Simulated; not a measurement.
The relaxed structure here is a generated cell of CaIn2Au: the first start was made by placing the elements on the sites of a structure type, and the end was not matched to a known phase here, so it may be hypothetical.

One stationary structure of CaIn$_{2}$Au. Space group P6₃/mmc (No. 194). These are r2SCAN (plane waves to 500 eV, PAW, scalar-relativistic) values and carry that method's errors.

```cif
data_Au2Ca2In4
_chemical_formula_sum 'Ca2 In4 Au2'
_space_group_name_H-M_alt 'P 1'
_space_group_IT_number 1
_cell_length_a 4.62396
_cell_length_b 4.62396
_cell_length_c 10.69996
_cell_angle_alpha 90.000
_cell_angle_beta 90.000
_cell_angle_gamma 120.000
loop_
_space_group_symop_operation_xyz
  'x, y, z'
loop_
_atom_site_label
_atom_site_type_symbol
_atom_site_fract_x
_atom_site_fract_y
_atom_site_fract_z
_atom_site_occupancy
Ca1 Ca 0.33333 0.66667 0.75000 1
Ca2 Ca 0.66667 0.33333 0.25000 1
In1 In 0.33333 0.66667 0.08496 1
In2 In 0.66667 0.33333 0.58496 1
In3 In 0.66667 0.33333 0.91504 1
In4 In 0.33333 0.66667 0.41504 1
Au1 Au 0.00000 0.00000 0.00000 1
Au2 Au 0.00000 0.00000 0.50000 1
```

```yaml
volume_per_atom: 24.77 Å³
density: 7.82 g/cm³
band_gap: no gap (metallic)
Density of states at the Fermi level: about 0.31 states/eV/atom (0.05 eV Fermi–Dirac broadening, 12×12×5 k-mesh)
shortest_distances: Au–In 2.82 Å; Ca–In 3.20 Å; In–In 3.23 Å
k-mesh: 12×12×5
```

Band energies at high-symmetry points (eV from the Fermi level; labels of this space group; no spin-orbit coupling), from −5 eV up to 2.8 eV:

```
point                                                                                            energies
-----  --------------------------------------------------------------------------------------------------
Γ            -4.99 -4.66 -4.66 -4.65 -4.65 -4.49 -2.98 -1.48 0.83 0.83 1.60 1.60 1.82 2.27 2.27 2.51 2.51
M      -5.00 -4.76 -4.75 -4.67 -4.65 -4.58 -4.31 -2.66 -2.34 -1.21 -1.20 -0.48 -0.17 -0.16 1.51 2.70 2.74
K              -4.95 -4.95 -4.55 -4.33 -4.30 -4.30 -3.98 -3.98 -1.68 -1.68 -0.73 0.31 1.09 1.09 2.55 2.55
A         -4.66 -4.66 -4.66 -4.66 -4.20 -4.20 0.68 0.68 1.12 1.12 1.12 1.12 2.30 2.30 2.48 2.48 2.48 2.48
L             -4.75 -4.75 -4.66 -4.66 -4.47 -4.47 -2.22 -2.22 -1.21 -1.21 -1.13 -1.13 1.86 1.86 1.95 1.95
H                       -4.99 -4.99 -4.46 -4.46 -4.22 -4.22 -4.10 -4.10 -1.36 -1.36 -0.24 -0.24 0.35 0.35
```

No spin polarisation in the result.

The run could not lose the symmetry of its start; a randomly shaken copy of 8 atoms returns to this structure.
